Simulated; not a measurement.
PbI₂ (space group R-3m)

```xyz
3
Lattice="2.2762 1.3141 7.0557 -2.2762 1.3141 7.0557 0.0000 -2.6283 7.0557" Properties=species:S:1:pos:R:3 pbc="T T T"
Pb     0.0000     0.0000     0.0000
I      0.0000     0.0000    16.0052
I      0.0000     0.0000     5.1620
```

The volume is varied about the relaxed value V₀ at fixed cell shape. The atoms relax within the cell's symmetry.

Calculation: PBE-D3(BJ) (plane waves to 420 eV, PAW, scalar-relativistic). k mesh 9×9×9 (Γ-centred), Fermi-Dirac smearing 0.05 eV. The energy includes the smearing's −TS. Compression counts positive. PbI2 was relaxed with its symmetry unable to fall. Spin-orbit coupling is left out, though I and Pb are heavy. ΔE is measured from the relaxed starting cell.

Question: Give the computed ΔE (kJ/mol of atoms) and P (GPa) at V/V₀ = 0.960, 1.020, 1.060, 1.080, 1.100.

Answer: 
```json
[
 {"V/V₀": "0.960", "ΔE (kJ/mol of atoms)": "0.31", "P (GPa)": "0.61"},
 {"V/V₀": "1.020", "ΔE (kJ/mol of atoms)": "0.07", "P (GPa)": "-0.25"},
 {"V/V₀": "1.060", "ΔE (kJ/mol of atoms)": "0.53", "P (GPa)": "-0.64"},
 {"V/V₀": "1.080", "ΔE (kJ/mol of atoms)": "0.89", "P (GPa)": "-0.79"},
 {"V/V₀": "1.100", "ΔE (kJ/mol of atoms)": "1.32", "P (GPa)": "-0.89"}
]
```

(Under strain, the slope of the energy per volume gives the stress and its curvature an elastic modulus.)
